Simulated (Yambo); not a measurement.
Yambo run on MoSeS (space group P-3m1, No. 164). The wavefunctions are PBE (stringent potentials; pw.x of Quantum ESPRESSO, ONCV potentials, scalar-relativistic) ones on a 6×6×1 mesh (44 occupied bands); a = 3.2201 Å, b = 3.2201 Å, c = 12.4667 Å, α = 90.00°, β = 90.00°, γ = 120.00°.

Yambo input:

```
rim_cut
gw0
dyson
el_el_corr
HF_and_locXC
ppa
em1d
RandQpts= 1000000
RandGvec= 1 Ry
EXXRLvcs= 104 Ry
VXCRLvcs= 416 Ry
Chimod= "HARTREE"
% BndsRnXp
 21 | 116 |
%
NGsBlkXp= 6 Ry
% LongDrXp
 1.0 | 1.0 | 1.0 |
%
PPAPntXp= 27.2114 eV
% GbndRnge
 1 | 116 |
%
GTermKind= "none"
DysSolver= "n"
ExtendOut
% QPkrange
 1 | 1 | 44 | 44 |
 5 | 5 | 45 | 45 |
 7 | 7 | 44 | 45 |
%
```

k points by index: 1 = Γ, 5 = (0.167, 0.167, 0), 7 = K.

The o-*.qp file then holds:

```
#    K-point    Band    Eo [eV]    E [eV]    E-Eo [eV]    Vxc [eV]    Vnlxc [eV]    Sc|Eo [eV]    Sc|E [eV]    dSc/dw|Eo [eV]    Re(Z)    Im(Z)
#
    1    44    0.000000    0.528498    0.528498    -16.20437    -16.85626    1.327797    1.180395    -7.590034    0.781902    -0.001395
    5    45    0.589049    1.481783    0.892734    -15.68056    -11.72416    -2.828362    -3.063663    -7.171451    0.791421    -0.001380
    7    44    -0.827859    -0.198117    0.629742    -16.38649    -16.79724    1.214396    1.040492    -7.514915    0.783593    -0.001427
    7    45    0.801182    1.927914    1.126733    -17.61433    -13.43310    -2.737047    -3.054492    -7.665775    0.780203    -0.001613
```
(The two width columns are left out.) Convergence of these settings isn't established.

Spin-orbit coupling is not included.

Geometry relaxed with PBE+D3(BJ).

The structure is a Materials Project entry; no match was found in the copy of COD used, and its stability was not checked.
